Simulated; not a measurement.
BaTiO$_{3}$ (P4mm), relaxed and computed with several functionals (plane waves, PAW).

| functional | a (Å) | c (Å) | V (Å³/atom) | gap (eV) | B₀ by P(V) fit (GPa) |
|---|---|---|---|---|---|
| PBE | 3.985 | 4.206 | 13.36 | 1.85 | 78.6 |
| LDA | 3.927 | 3.975 | 12.26 | 1.85 | 149 |
| HSE06 | 3.950 | 4.139 | 12.91 | 3.37 | 93.2 |
| r²SCAN | 3.973 | 4.112 | 12.98 | 2.23 | 111 |

For B₀, cell shape and atoms were relaxed at each volume. Under LDA the cells at 0.91 and 0.94 of the equilibrium volume turned cubic (Pm-3m), so that fit spans two phases and its B₀ is not purely that of P4mm.

Unstable at this level: BaTiO3, P4mm (Ba on 1b, Ti on 1a, O on 2c, O on 1a) with LDA; BaTiO3, P4mm (Ba on 1b, Ti on 1a, O on 2c, O on 1a) with r²SCAN. All cells were relaxed under the symmetry of their starts (and spin orders); stability against distortions was not tested throughout. Named crystals with no word on spin ran without spin polarisation. Scalar-relativistic: spin–orbit coupling is off unless named, which matters more the heavier the elements.

Potentials: the earlier of the program's two PAW sets. The files were generated under PBE; for other functionals the program regenerates the frozen cores, and for LDA and PBEsol the local potential too.

The program is a plane-wave DFT code.
